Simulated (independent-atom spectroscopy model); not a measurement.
Calculated: angle-resolved photoelectron peak ratio of a uniform film on a substrate, with effective attenuation lengths from TPP-2M inelastic mean free paths (nominal band gaps) corrected for elastic scattering by the single-scattering albedo, Dirac-Hartree-Slater cross sections, magic-angle geometry in the dipole approximation. Angles are from the surface normal. Film C (2.13 g/cm³) on GaAs (5.32 g/cm³), photon energy 1486.7 eV, peaks C 1s (film) and Ga 2p3/2 (substrate).

Attenuation lengths: 2.88 nm for the film peak in the film, 1.09 nm for the substrate peak in the film and 0.826 nm in the substrate.

Task: The model is R = R∞·[1 − exp(−d/(L_f cos θ))]/exp(−d/(L_s cos θ)), with L_f and L_s the lengths of the film and substrate peaks in the film, and R∞ = 0.7835 the ratio of the two bulk signals. How thick is the film?

```tsv
emission angle (°)	film/substrate ratio
0	0.371
10	0.380
20	0.410
30	0.469
40	0.578
45	0.667
50	0.796
55	0.995
```

Result: d = 0.77 nm. At normal emission 1 − exp(−d/L_f) = 0.234 and exp(−d/L_s) = 0.495, which gives R ≈ 0.371.
